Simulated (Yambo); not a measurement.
Yambo input for GaAlN₂ (space group P-4m2, No. 115) under isotropic strain of -1 % on all lattice vectors (a = 3.112 Å, b = 3.112 Å, c = 4.380 Å, α = 90.00°, β = 90.00°, γ = 90.00°), on PBE (stringent potentials; Quantum ESPRESSO, PseudoDojo norm-conserving, 114 Ry, without SOC) wavefunctions on a 10×10×8 mesh:

```
optics
chi
dipoles
kernel
FFTGvecs= 40 Ry
Chimod= "HARTREE"
NGsBlkXd= 4 Ry
% QpntsRXd
 1 | 1 |
%
% BndsRnXd
 5 | 41 |
%
GrFnTpXd= "R"
% EnRngeXd
 0.0 | 20.0 | eV
%
% DmRngeXd
 0.2 | 0.2 | eV
%
CGrdSpXd= 50
ETStpsXd= 161
% LongDrXd
 1.0 | 0.0 | 0.0 |
%
% XfnQP_E
 1.263 | 1.0 | 1.0 |
%
```

First lines of the file o-*.eps_q1_inv_rpa_dyson:

```
Absorption @ Q(1):   1.00000000     0.00000000     0.00000000    [q->0 direction]
#
# [ X ] Hartree size     :   41
# [GEN] GF Energies     : Perdew, Burke & Ernzerhof(X)+Perdew, Burke & Ernzerhof(C)+ user defined corrections @E
# [GEN] Green`s Function     : Retarded
#
# [GEN] Gauge     : Length
# [GEN] [r,Vnl] included     : yes
#
#    E[1] [eV]     Im(eps)     Re(eps)     Im(eps_o)     Re(eps_o)
#
     0.000000     0.12892E-15     4.383510     0.63707E-18     4.603801
     0.125000     0.002086     4.384160     0.002202     4.604487
     0.250000     0.004179     4.386111     0.004412     4.606547
     0.375000     0.006286     4.389371     0.006636     4.609988
     0.500000     0.008417     4.393950     0.008884     4.614822
     0.625000     0.010577     4.399866     0.011162     4.621066
     0.750000     0.012775     4.407138     0.013480     4.628741
     0.875000     0.015021     4.415794     0.015846     4.637874
     1.000000     0.017323     4.425866     0.018270     4.648499
     1.125000     0.019692     4.437391     0.020763     4.660653
     1.250000     0.022139     4.450414     0.023334     4.674383
     1.375000     0.024675     4.464986     0.025998     4.689742
     1.500000     0.027316     4.481168     0.028768     4.706790
     1.625000     0.030076     4.499028     0.031660     4.725597
     1.750000     0.032973     4.518644     0.034691     4.746245
     1.875000     0.036027     4.540107     0.037883     4.768823
     2.000000     0.039262     4.563521     0.041258     4.793439
     2.125000     0.042707     4.589004     0.044846     4.820213
     2.250000     0.046394     4.616694     0.048679     4.849284
     2.375000     0.050364     4.646751     0.052798     4.880814
     2.500000     0.054666     4.679360     0.057253     4.914991
     2.625000     0.059362     4.714741     0.062104     4.952035
     2.750000     0.064530     4.753151     0.067428     4.992207
     2.875000     0.070271     4.794901     0.073328     5.035818
     3.000000     0.076719     4.840368     0.079935     5.083245
     3.125000     0.084059     4.890013     0.087431     5.134952
     3.250000     0.092549     4.944418     0.096071     5.191516
     3.375000     0.102571     5.004323     0.106232     5.253676
     3.500000     0.114714     5.070695     0.118493     5.322391
     3.625000     0.129950     5.144826     0.133807     5.398940
     3.750000     0.149996     5.228456     0.153861     5.485045
     3.875000     0.178188     5.323841     0.181924     5.582933
     4.000000     0.221637     5.433106     0.224963     5.694705
```
(The file goes on to the top of the energy range.) Convergence of the RPA response with its 10×10×8 mesh was not tested. The scissor comes from a G0W0 run whose convergence isn't established.

Geometry strained from the cell relaxed with PBEsol, atoms relaxed again.

The structure is a Materials Project entry; no match was found in the copy of COD used, and its stability was not checked.
